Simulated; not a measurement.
Mo:
```xyz
2
Lattice="2.7302 0.0000 0.0000 -1.3651 2.3644 0.0000 0.0000 0.0000 4.8373" Properties=species:S:1:pos:R:3 pbc="T T T"
Mo     0.0000     1.5763     1.2093
Mo     1.3651     0.7881     3.6279
```

Relaxed with PBEsol. Special points in fractions of this cell's reciprocal vectors: Γ (0.000, 0.000, 0.000); M (0.500, 0.000, 0.000); K (0.333, 0.333, 0.000); A (0.000, 0.000, 0.500); L (0.500, 0.000, 0.500); H (0.333, 0.333, 0.500).

List the band energies nearest the Fermi level at these points for DFT-PBEsol with spin–orbit coupling with PAW potentials.

In eV from the Fermi level; about four levels below and three above (degenerate sets whole), none deeper than 8.9 eV; points with the same levels are listed once.

```tsv
k	below	above
Γ	-0.27 -0.27 -0.07 -0.07	0.67 0.67 1.43 1.43
M	-0.28 -0.28 -0.21 -0.21	3.83 3.83 4.64 4.64
K	-1.55 -1.55 -1.48 -1.48	0.27 0.27 2.57 2.57
A	-0.58 -0.58 -0.58 -0.58	2.78 2.78 2.78 2.78
L	-3.43 -3.43 -3.43 -3.43	1.25 1.25 1.25 1.25
H	-1.16 -1.16 -1.13 -1.13	0.35 0.35 0.45 0.45
```

Space group P6_3/mmc (hcp (Mg type)). The start of the workflow was typed in or built on a structure type; the Crystallography Open Database copy checked does not list it. It is not the phase usual at ambient conditions (space group No. 229). Symmetry was held in the PBEsol relaxation; of distortions, only those at the zone centre were tested, and some modes there are weakly imaginary. No spin polarisation was allowed.

Potentials: the earlier of the program's two PAW sets. The files were generated under PBE; for other functionals the program regenerates the frozen cores, and for LDA and PBEsol the local potential too.
